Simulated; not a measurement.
Cu3Au (Cu3Au type)

```xyz
4
Lattice="3.7348 0.0000 0.0000 0.0000 3.7348 0.0000 0.0000 0.0000 3.7348" Properties=species:S:1:pos:R:3 pbc="T T T"
Cu     0.0000     1.8674     1.8674
Cu     1.8674     1.8674     0.0000
Cu     1.8674     0.0000     1.8674
Au     0.0000     0.0000     0.0000
```

The slice is a {110} plane (indices of the conventional cell) through the point (0.000, 0.500, 0.500) (fractional), spanned by u = [100] and v = [011] in vectors of this cell: u (3.73 Å) and v (5.28 Å, at 90° to u). It covers one period; positions are fractions (u, v).

All values below come from r2SCAN (plane waves to 500 eV, PAW, scalar-relativistic). k mesh 13×13×13. Inside the PAW spheres the values are not all-electron values, and peaks at nuclei hang on which shells count as valence. Cu3Au is run without spin polarisation. Cu3Au was relaxed with its symmetry unable to fall. Spin-orbit coupling is left out, though Au is heavy.

Q: What is the valence density on the shortest Cu–Au line in this plane (2.64 Å), at its minimum between the atoms?

A: 0.31 e/Å³.

Q: What is the ELF at the density minimum of the shortest Cu–Au line in this plane (2.64 Å)?

A: 0.2.

Q: Predict the map of the electrostatic potential energy of an electron, from the cell's mean on the slice.

A: 
```
|xxxxxxxxxx4488999999998844xxxxxxxx|
|xxxxxxxxxx5588889999888855xxxxxxxx|
|xxxxxxxx44668888888888886644xxxxxx|
|xxxxxx446677777777777777776644xxxx|
|3333556677777766666666777777665533|
|4444556677777766555566777777665544|
|0000224466777766666666777766442200|
|xxxxxx003366777777777777663300xxxx|
|xxxxxxxx00447777888877774400xxxxxx|
|xxxxxxxxxx2266888888886622xxxxxxxx|
|xxxxxxxxxx0066889999886600xxxxxxxx|
|xxxxxxxxxx0066889999886600xxxxxxxx|
|xxxxxxxxxx0066889999886600xxxxxxxx|
|xxxxxxxxxx2266888888886622xxxxxxxx|
|xxxxxxxx00447777888877774400xxxxxx|
|xxxxxx003366777777777777663300xxxx|
|0000224466777766666666777766442200|
|4444556677777766555566777777665544|
|3333556677777766666666777777665533|
|xxxxxx446677777777777777776644xxxx|
|xxxxxxxx44668888888888886644xxxxxx|
|xxxxxxxxxx5588889999888855xxxxxxxx|
|xxxxxxxxxx4488999999998844xxxxxxxx|
|xxxxxxxxxx4488999999998844xxxxxxxx|
```
Scale: ten equal steps from 4.00 (start of '0') to 12.01 (end of '9'), in the order '0123456789'. Values: electrostatic potential energy of an electron, from the cell's mean, in eV. The map has 17 points along u (two characters each, u = 0 at the left) and 24 along v (v = 0 in the bottom row). Points within 1 Å of a nucleus are blanked (x), as the pseudised field means little there. Values under 4 eV are set to 4. The zero, the cell's mean, hangs on the PAW cores.
